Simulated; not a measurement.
Question: Volume from PBE minus that from PBEsol (% of the latter), each on its own relaxed cell (plane waves, PAW; no spin–orbit coupling, no Hubbard U), over 14 phases of the class «phosphides, arsenides and antimonides»: what sign and size do you expect?

Answer: Mean 3.7 %, median 3.4 %, mean absolute 3.7 %; eight in ten lie between 2.3 and 5.1 %, and 100 % are above zero.

Some cases that may be named, with their rank among the 14 from the lowest: AlP, P6_222 (Al on 3d, P on 3c) 2.2 % (rank 2); MoP, P-6m2 (Mo on 1a, P on 1d) 2.8 % (rank 4); TaAs, I4_1md (Ta on 4a, As on 4a) 3.3 % (rank 7); NbAs, I4_1md (Nb on 4a, As on 4a) 3.4 % (rank 8); GaSb, zinc blende 5.1 % (rank 13); Cu3Sb, P6/mmm (Sb on 1a, Cu on 1b, Cu on 2c) 5.8 % (rank 14).

The phases are those computed here (of each formula those with measured values and the lowest at some level), not a balanced benchmark, and neither functional is the truth. Pairs that end in unlike spin orders or unlike minima (c/a over 6 % apart, 30 % for weakly bound crystals), magnets with 4f shells, solids of gases and phases set aside for tests are left out.

Typed or built starts, not in the databases checked: AlP, P6_222 (Al on 3d, P on 3c); Cu3Sb, P6/mmm (Sb on 1a, Cu on 1b, Cu on 2c). Not the usual ambient phase: AlP, P6_222 (Al on 3d, P on 3c). Unstable at this level: Cu3Sb, P6/mmm (Sb on 1a, Cu on 1b, Cu on 2c) with PBEsol. All cells were relaxed under the symmetry of their starts (and spin orders); stability against distortions was not tested throughout. Named crystals with no word on spin ran without spin polarisation. Scalar-relativistic: spin–orbit coupling is off unless named, which matters more the heavier the elements.

Potentials: the earlier of the program's two PAW sets. The files were generated under PBE; for other functionals the program regenerates the frozen cores, and for LDA and PBEsol the local potential too.

The program is a plane-wave DFT code.
